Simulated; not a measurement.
Relaxed YN (rock salt):

```
YN
1.0
    0.00000     2.42807     2.42807
    2.42807     0.00000     2.42807
    2.42807     2.42807     0.00000
N Y
1 1
Direct
  0.00000   0.00000   0.00000
  0.50000   0.50000   0.50000
```

Scan: atom 2 (Y, nearest neighbour N at 2.428 Å; its periodic images, 3.4 Å or more away, move with it) is displaced along Cartesian [110], direction (0.707, 0.707, 0.000) in Cartesian axes, by s. The other atoms stay.

Computed with PBEsol (plane waves to 420 eV, PAW, scalar-relativistic). k mesh 9×9×9 (Γ-centred), Fermi-Dirac smearing 0.05 eV. F∥ is the force on the atom along that direction. YN is run without spin polarisation. YN was relaxed with its symmetry unable to fall.

```tsv
s (Å)	F∥ (eV/Å)
-0.730	5.271
-0.584	[?]
-0.438	2.242
-0.292	[?]
-0.146	0.367
0.000	0.000
0.146	-0.367
0.292	[?]
0.438	-2.242
0.584	[?]
0.730	-5.271
```

### Question
Fill in the missing entries.

### Answer

- -0.584, F∥ (eV/Å): 3.647
- -0.292, F∥ (eV/Å): 1.135
- 0.292, F∥ (eV/Å): -1.135
- 0.584, F∥ (eV/Å): -3.647

(A displaced cell: forces are minus the slopes of the energy, force constants its curvatures, and phonons follow from these.)
